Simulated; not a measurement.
A starting guess for WN:

```yaml
crystal:
  lattice:
    - [2.87000, 0.00000, 0.00000]
    - [-1.43500, 2.48549, 0.00000]
    - [0.00000, 0.00000, 5.60000]
  atoms:
    - { symbol: W, position: [0.00000, 0.00000, 0.00000], spin: 2.0 }
    - { symbol: W, position: [0.00000, 0.00000, 0.50000], spin: 2.0 }
    - { symbol: N, position: [0.33333, 0.66667, 0.25000] }
    - { symbol: N, position: [0.66667, 0.33333, 0.75000] }
```

What pressure does plane-wave PAW PBEsol find here?

-0.8 GPa.

Cell and atoms are relaxed under the start's symmetry. What changes?

The volume shrinks by 0.6 % and the energy changes by -16 meV/atom; space group P6_3/mmc. Structure at the end of this first relaxation, on a coarse k-mesh:
```yaml
crystal:
  lattice:
    - [2.82801, 0.00000, 0.00000]
    - [-1.41401, 2.44913, 0.00000]
    - [0.00000, 0.00000, 5.73374]
  atoms:
    - { symbol: W, position: [0.00000, 0.00000, 0.00000] }
    - { symbol: W, position: [0.00000, 0.00000, 0.50000] }
    - { symbol: N, position: [0.33333, 0.66667, 0.25000] }
    - { symbol: N, position: [0.66667, 0.33333, 0.75000] }
```

The start of the workflow was typed in or built on a structure type; neither database checked (COD, Materials Project) lists it. COD files the formula under space group No. 187, 225, so this cell is another polymorph or a model. Its standing as an ambient phase is unchecked. The PBEsol relaxation kept the symmetry of its start; whether a distortion lowers the energy is not shown. The workflow began spin-polarised and lost its moments. Spin–orbit coupling is left out wherever it is not named.

Potentials: the later of the program's two PAW sets.
